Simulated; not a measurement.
The relaxed structure here is a generated cell of WC: the first start was made by placing the elements on the sites of a structure type, and the end was not matched to a known phase here, so it may be hypothetical. Known forms of WC include space group No. 187.

The end point of a relaxation of WC. Calculation: PBE (plane waves to 420 eV, PAW, scalar-relativistic).

```cif
data_C2W2
_chemical_formula_sum 'W2 C2'
_space_group_name_H-M_alt 'P 1'
_space_group_IT_number 1
_cell_length_a 2.91766
_cell_length_b 2.91766
_cell_length_c 5.75168
_cell_angle_alpha 90.000
_cell_angle_beta 90.000
_cell_angle_gamma 120.000
loop_
_space_group_symop_operation_xyz
  'x, y, z'
loop_
_atom_site_label
_atom_site_type_symbol
_atom_site_fract_x
_atom_site_fract_y
_atom_site_fract_z
_atom_site_occupancy
W1 W 0.00000 0.00000 0.00000 1
W2 W 0.00000 0.00000 0.50000 1
C1 C 0.66667 0.33333 0.25000 1
C2 C 0.33333 0.66667 0.75000 1
```

Problem. Find the space group and the Wyckoff positions (tolerance 0.01 Å).

Solution. Space group P6₃/mmc (No. 194); a = b = 2.9177 Å, c = 5.7517 Å, α = β = 90.00°, γ = 120.00°

```csv
atom,site,symmetry,x,y,z
W,2a,-3m.,0.0000,0.0000,0.0000
C,2d,-6m2,0.6667,0.3333,0.2500
```

This is the NiAs type.

Problem. Give the shortest distances between elements (the closest pairs, up to four, under 3.6 Å).

Solution. C–W 2.21 Å; W–W 2.88 Å; C–C 2.92 Å.

```json
{
 "volume_per_atom": "10.60 Å³",
 "density": "15.34 g/cm³",
 "band_gap": "zero (metallic)",
 "Density of states at the Fermi level": "about 0.32 states/eV/atom (0.05 eV Fermi–Dirac broadening, 18×18×8 k-mesh)"
}
```

No spin polarisation in the result.

The run could not lose the symmetry of its start: the end is stationary, and may be a saddle point rather than a minimum.
